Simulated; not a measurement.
Ge$_{2}$Sb$_{2}$Te$_{5}$:
Space group R-3m, hexagonal axes (No. 166); a = b = 4.2412 Å, c = 52.5837 Å, α = β = 90.00°, γ = 120.00°

```
atom  site  symmetry       x       y       z
----  ----  --------  ------  ------  ------
Te      3a       -3m  0.0000  0.0000  0.0000
Ge      6c        3m  0.0000  0.0000  0.3007
Te      6c        3m  0.0000  0.0000  0.3978
Sb      6c        3m  0.0000  0.0000  0.1030
Te      6c        3m  0.0000  0.0000  0.1979
```
(The calculation used a cell of 9 atoms; values per cell refer to that cell.)

Relaxed at zero pressure with plane-wave PAW r²SCAN+D4.

Problem. The volume is lowered by 6 % and shape and atoms relax at that volume. What pressure results, and how do the axes share the change?

Solution. 2.7 GPa; a -1.7 %, b -1.7 %, c -2.7 %; the energy rises by 14 meV/atom.

Problem. The gap sampled on the k-mesh is 0.47 eV before. And after?

Solution. 0.10 eV.

Problem. Give the new structure.

Solution. 
Space group R-3m, hexagonal axes (No. 166); a = b = 4.1697 Å, c = 51.1399 Å, α = β = 90.00°, γ = 120.00°

```json
[
 {"atom": "Te", "site": "3a", "symmetry": "-3m", "x": "0.0000", "y": "0.0000", "z": "0.0000"},
 {"atom": "Ge", "site": "6c", "symmetry": "3m", "x": "0.0000", "y": "0.0000", "z": "0.3003"},
 {"atom": "Te", "site": "6c", "symmetry": "3m", "x": "0.0000", "y": "0.0000", "z": "0.3987"},
 {"atom": "Sb", "site": "6c", "symmetry": "3m", "x": "0.0000", "y": "0.0000", "z": "0.1045"},
 {"atom": "Te", "site": "6c", "symmetry": "3m", "x": "0.0000", "y": "0.0000", "z": "0.1953"}
]
```

The phase is kept; no other phase was compared at this pressure.

The start of the workflow was typed in or built on a structure type; neither database checked (COD, Materials Project) lists it. It is not the phase usual at ambient conditions (space group No. 164). The cell was relaxed with r²SCAN+D4 under the symmetry of its start; its stability against distortions is not shown here. Scalar-relativistic: spin–orbit coupling is off unless named, which matters more the heavier the elements.

Potentials: the earlier of the program's two PAW sets. The files were generated under PBE; for other functionals the program regenerates the frozen cores, and for LDA and PBEsol the local potential too.
